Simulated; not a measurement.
Formation energy from PBEsol minus that from r²SCAN (eV/atom), each on its own relaxed cell (plane waves, PAW; no spin–orbit coupling, no Hubbard U), by class (classes overlap):

| class | phases | mean | median | mean absolute | 10th percentile | 90th percentile | share above zero (%) |
|---|---|---|---|---|---|---|---|
| intermetallics | 133 | 0.03 | 0.03 | 0.07 | -0.05 | 0.12 | 69 |
| oxides of main-group metals | 21 | 0.15 | 0.18 | 0.16 | 0.09 | 0.22 | 95 |
| transition-metal oxides | 33 | 0.23 | 0.22 | 0.23 | 0.13 | 0.32 | 100 |
| rare-earth compounds | 21 | 0.14 | 0.10 | 0.14 | 0.02 | 0.27 | 95 |
| halides | 45 | 0.25 | 0.24 | 0.25 | 0.17 | 0.33 | 100 |
| sulfides, selenides and tellurides | 38 | 0.19 | 0.17 | 0.19 | 0.09 | 0.29 | 97 |
| nitrides | 24 | 0.06 | 0.07 | 0.08 | -0.03 | 0.14 | 79 |
| phosphides, arsenides and antimonides | 20 | 0.07 | 0.09 | 0.11 | -0.07 | 0.21 | 70 |
| carbides, borides and silicides | 53 | -0.02 | -0.01 | 0.08 | -0.14 | 0.09 | 36 |
| magnetic crystals | 45 | 0.16 | 0.14 | 0.24 | -0.16 | 0.56 | 67 |
| crystals with elements from indium on | 174 | 0.09 | 0.09 | 0.11 | -0.04 | 0.24 | 79 |
| all crystals | 391 | 0.09 | 0.08 | 0.13 | -0.06 | 0.25 | 75 |

Some cases that may be named, with their rank among the 391 from the lowest: CoSi, P2_13 (Co on 4a, Si on 4a) -0.25 eV/atom (rank 1); TiFe, CsCl type -0.24 eV/atom (rank 2); NaH, rock salt 0.08 eV/atom (rank 195); Sc2AlC, P6_3/mmc (Sc on 4f, Al on 2d, C on 2a) 0.08 eV/atom (rank 198); MnSe, I-4m2 (Mn on 2a, Se on 2c) 0.68 eV/atom (rank 390); MnO, Pmmn (Mn on 2b, O on 2a) 0.69 eV/atom (rank 391).

The phases are those computed here (of each formula those with measured values and the lowest at some level), not a balanced benchmark, and neither functional is the truth. Pairs that end in unlike spin orders or unlike minima (c/a over 6 % apart, 30 % for weakly bound crystals), magnets with 4f shells, solids of gases and phases set aside for tests are left out.

Magnetic phases are taken in the orders computed and without U. 1 hold 4f electrons in the valence, where a lower state may exist. 4 are weakly bound layers, chains or molecules.

Spin orders computed, not proven ground states: MnSe, I-4m2 (Mn on 2a, Se on 2c) with PBEsol antiferromagnetic; the same MnSe phase (a tetragonally distorted zinc blende) with r²SCAN antiferromagnetic; MnO, Pmmn (Mn on 2b, O on 2a) with PBEsol antiferromagnetic; MnO, Pmmn (Mn on 2b, O on 2a) with r²SCAN antiferromagnetic. Not the usual ambient phase: MnO, Pmmn (Mn on 2b, O on 2a). Standing as an ambient phase not checked: TiFe, CsCl type; Sc2AlC, P6_3/mmc (Sc on 4f, Al on 2d, C on 2a); MnSe, I-4m2 (Mn on 2a, Se on 2c). Began spin-polarised and lost the moments: CoSi, P2_13 (Co on 4a, Si on 4a) with r²SCAN; TiFe, CsCl type with r²SCAN. All cells were relaxed under the symmetry of their starts (and spin orders); stability against distortions was not tested throughout. Cells of antiferromagnets are given as chemical subcells. Named crystals with no word on spin ran without spin polarisation. No Hubbard U is applied. Scalar-relativistic: spin–orbit coupling is off unless named, which matters more the heavier the elements.

Potentials: the later of the program's two PAW sets.

The program is a plane-wave DFT code.

Formation energies count from the lowest solids of the elements computed at the same level, not from gases.

The manganese reference at this level is a Cmcm phase, not α-Mn.
